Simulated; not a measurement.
Monolayer W$_{2}$NO$_{2}$ (M2XT2 MXene (hcp sites)-type, P-3m1 in the vacuum cell, 5 atoms) under equal strain ε along x and y, atoms relaxed, the unnamed program at the r²SCAN+D4 level (PAW). Strained cells keep size and symmetry, so buckling is not allowed; words on stability below refer to the unstrained layer.

```json
[
 {"ε (%)": "-4", "tension xx (N/m)": "-26.25"},
 {"ε (%)": "-2", "tension xx (N/m)": "?"},
 {"ε (%)": "0", "tension xx (N/m)": "0.00"},
 {"ε (%)": "2", "tension xx (N/m)": "10.58"},
 {"ε (%)": "4", "tension xx (N/m)": "19.50"}
]
```

Fit the shown tensions and predict the withheld one.

A parabola gives σ = -0.01 + 571.8ε + (-2106)ε² N/m, whose slope estimates C11 + C12. At ε = -0.02 that is -12.29 N/m. The run itself gave -11.84 N/m.

The layer was typed in or built on a layer type; whether it exists free-standing was not checked. The r²SCAN+D4 relaxation kept the symmetry of its start; whether a distortion lowers the energy is not shown. The workflow began spin-polarised and lost its moments. No Hubbard U is applied. Spin–orbit coupling is left out wherever it is not named.

Potentials: the later of the program's two PAW sets.
